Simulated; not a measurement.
## WC-type AcB

Level of theory: DFT, PBEsol, scalar-relativistic, no spin polarisation; plane waves to 600 eV with PAW datasets, Γ-centred 10×10×10 mesh, 0.05 eV Gaussian smearing; PAW files: the program's generated set soft_2.

```yaml
crystal:
  lattice:
    - [4.04100, 0.00000, 0.00000]
    - [-2.02050, 3.49961, 0.00000]
    - [0.00000, 0.00000, 3.38885]
  atoms:
    - { symbol: Ac, position: [0.00000, 0.00000, 0.00000] }
    - { symbol: B, position: [0.66667, 0.33333, 0.50000] }
```

The structure was built from a prototype; whether the compound forms in it isn't claimed.

Cell and atoms are those of this level's equilibrium.

The cell has space group P-6m2 (read at 0.01 Å). In it the stress is -0.01, -0.01, 0.03, 0.00, 0.00, 0.00 GPa and the largest force component 0.000 eV/Å. Each change below starts from this cell, without further relaxation. Stress is in GPa, positive in compression, in the order xx, yy, zz, yz, xz, xy; energies are counted from the cell above and are free energies with the smearing's entropy, which match forces and stress in a metal.

What happens when atom 2 (B) is moved by 0.02 Å along z?

The energy changes by 0.6 meV per cell, and the force on it along the shift is -0.060 eV/Å (−F/u = 2.98 eV/Å²). Stress: -0.02, -0.02, 0.05, 0.00, 0.00, 0.00.
| atom | Fx (eV/Å) | Fy | Fz |
| --- | --- | --- | --- |
| Ac1 | 0.000 | 0.000 | 0.060 |
| B2 | 0.000 | 0.000 | -0.060 |

What stress follows from an engineering strain of 3 % in zz, atoms carried along?

-1.00, -1.00, -2.90, 0.00, 0.00, 0.00 GPa; the energy changes by 12.7 meV per cell.
The change of the stress over the strain gives a clamped-atom stiffness of about 98 GPa for this component, a secant value that lies under the elastic constant in tension and over it in compression, by several per cent for each per cent of strain.
In a harmonic crystal the energy would rise by V(½Cε² − σ₀ε), with σ₀ the stress of the unstrained cell, = 12.9 meV, which matches.

 Scalar-relativistic only: spin–orbit splittings of the heavy atoms' levels are missing.

Time and hardware: 3 timed runs behind this (PBEsol single point; inputs of 2 atoms) needed 2.9 to 14 s of wall time each, on 4 threads of Arm Neoverse V2. Launch command: `dft run input.yaml --threads 4 --pin off --max-ram 4096MiB --backend cpu --events-out ev --progress --plain --runs-dir out`. The hosts were shared, and the program was a development build.
